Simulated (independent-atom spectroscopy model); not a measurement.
# Na₃AlAs₂: ion backscattering

Material: Na₃AlAs₂, density 2.826 g/cm³ (from a DFT-relaxed cell). Calculated for a thin film: kinematic factor at the mean atomic weight, Rutherford cross section in the laboratory frame with L'Ecuyer screening, area = atoms × cross section. Energy loss, isotope splitting and nuclear resonances are left out, resolution is ideal, and atoms about as light as the ion give no peak.

Conditions: 1.5 MeV ⁴He ions, scattering angle 150°.

```tsv
energy (keV)	assignment	relative intensity	kinematic factor	cross section (b/sr)
778	Na	16.0	0.5185	0.303
859	Al	7.5	0.5724	0.429
1229	As	100.0	0.8191	2.85
```

Question: How do the shares of the listed intensity compare with the atomic fractions?

Answer: As: 81.0 % of the intensity, 33.3 % of the atoms; Na: 12.9 % of the intensity, 50.0 % of the atoms; Al: 6.1 % of the intensity, 16.7 % of the atoms. The Rutherford cross section grows roughly as Z².
